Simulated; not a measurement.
**Is this ZrB5 stable against decomposition?**

Level of theory: DFT PBE, scalar-relativistic, plane waves, PAW. Settings: cutoff 420 eV, Γ-centred meshes spaced at most about 0.3 Å⁻¹, and about 0.25 Å⁻¹ or finer for metals (2π included), Gaussian smearing. No spin polarisation.

Energies over the elements count from the elements' standard structures at the same level, with no fitted energy shifts.

Temperature and zero-point effects are left out.

The competitors are the elements and 3 reference phases of this chemical system (from databases or known types: ZrB, ZrB12, ZrB2), relaxed at the same level; other known phases may be missing.

The candidate was reached from: Li5Mg type (C2), changed on relaxing.

```
Zr B
1.0
    -1.50760    3.72223    2.30801
     1.50760   -3.72223    2.30801
     1.50760    3.72223   -2.30801
Zr B
1 5
Direct
  0.77897 0.27897 0.50000
  0.25347 0.25347 0.00000
  0.65590 0.46392 0.19198
  0.27194 0.46392 0.80802
  0.45479 0.76986 0.68493
  0.08493 0.76986 0.31507
```

The lowest competing mixture at this composition:

| phase | space group | source | share of atoms | ΔE_f (eV/atom) |
| --- | --- | --- | --- | --- |
| B | - | element | 0.5000 | 0.000 |
| ZrB2 | P6/mmm (No. 191) | COD | 0.5000 | -1.020 |

Question: What are the hull's energy here, the candidate's formation energy and its margin?

Answer: The hull lies at -0.510 eV/atom, the weighted sum of the last column. The candidate has -0.240 eV/atom, which is 0.27 eV/atom above it. The candidate matches no cell in the subsets of the Crystallography Open Database and the Materials Project at hand. The margin is far too high for a likely synthesis. It holds B–B bonds in all directions (shortest 1.68 Å).
